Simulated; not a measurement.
The relaxed structure here is a generated cell of GaAs: the first start was made by a random draw of sites in a space group, and the end was not matched to a known phase here, so it may be hypothetical. Known forms of GaAs include space group No. 216.

One stationary structure of GaAs. The numbers are results of r2SCAN (plane waves to 500 eV, PAW, scalar-relativistic), not measurements.

```cif
data_AsGa
_chemical_formula_sum 'As1 Ga1'
_space_group_name_H-M_alt 'P 1'
_space_group_IT_number 1
_cell_length_a 3.76892
_cell_length_b 3.76892
_cell_length_c 3.76892
_cell_angle_alpha 60.000
_cell_angle_beta 60.000
_cell_angle_gamma 60.000
loop_
_space_group_symop_operation_xyz
  'x, y, z'
loop_
_atom_site_label
_atom_site_type_symbol
_atom_site_fract_x
_atom_site_fract_y
_atom_site_fract_z
_atom_site_occupancy
As1 As 0.50000 0.50000 0.50000 1
Ga1 Ga 0.00000 0.00000 0.00000 1
```

**Question.** Determine the symmetry and give the standard cell with its independent sites.

**Answer.** Space group Fm-3m (No. 225); a = b = c = 5.3301 Å, α = β = γ = 90.00°

```tsv
atom	site	symmetry	x	y	z
As	4b	m-3m	0.5000	0.5000	0.5000
Ga	4a	m-3m	0.0000	0.0000	0.0000
```

This is the rock salt type.

**Question.** Give the shortest distances between elements (the closest pairs, up to four, under 3.6 Å).

**Answer.** As–Ga 2.67 Å.

| Property | Value |
|---|---|
| Volume per atom | 18.93 Å³ |
| Band gap | no gap (metallic) |
| Density of states at the Fermi level | about 0.64 states/eV/atom (0.05 eV Fermi–Dirac broadening, 15×15×15 k-mesh) |

No spin polarisation in the result.

The run could not lose the symmetry of its start, so the end can be a saddle point.

All atoms sit on sites fixed by symmetry, so only the cell could relax.
